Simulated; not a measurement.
## Single point on CmCd2

System: artificial CmCd2 in the fluorite structure, strained and with atoms displaced, one atom being moved towards a neighbour.

Computed with DFT, PBE, all-electron full-potential LAPW, scalar-relativistic, point nucleus (development build). 2×2×2 (shift 0.5, 0.5, 0.5 mesh steps) k-points (coarse, not zone-converged), Fermi–Dirac occupations at kT = 0.15 eV. In metals such a mesh can move stress, forces and moments by their own size. On this fcc-type cell the shift lowers the mesh's symmetry. The run is spin-unpolarised. So it leaves out the moments that atoms of Cm often carry. Open f shells can end in other states.

```
Cm Cd
1.0
    -3.77757   -0.05851    3.71390
    -0.09120    3.47052    3.56419
    -3.79763    3.64029   -0.07856
Cm Cd
1 2
Direct
  0.26145 0.17855 0.64200
  0.48088 0.41531 0.83463
  0.01194 0.93240 0.38382
```

Problem. Give the forces on the atoms and the pressure.

Solution. 
```csv
atom,Fx (eV/Å),Fy (eV/Å),Fz (eV/Å)
Cm1,1.109,-1.008,-1.036
Cd2,-1.365,0.987,1.025
Cd3,0.256,0.021,0.012
```

Stress (GPa; xx, yy, zz, yz, xz, xy; compression positive): 1.05, 0.75, 1.52, 5.54, -3.51, -3.18.

```
All-electron E − TS, for this scheme : -1154166.885 eV
Pressure                             : 1.11 GPa
Largest force                        : 1.971 eV/Å
```
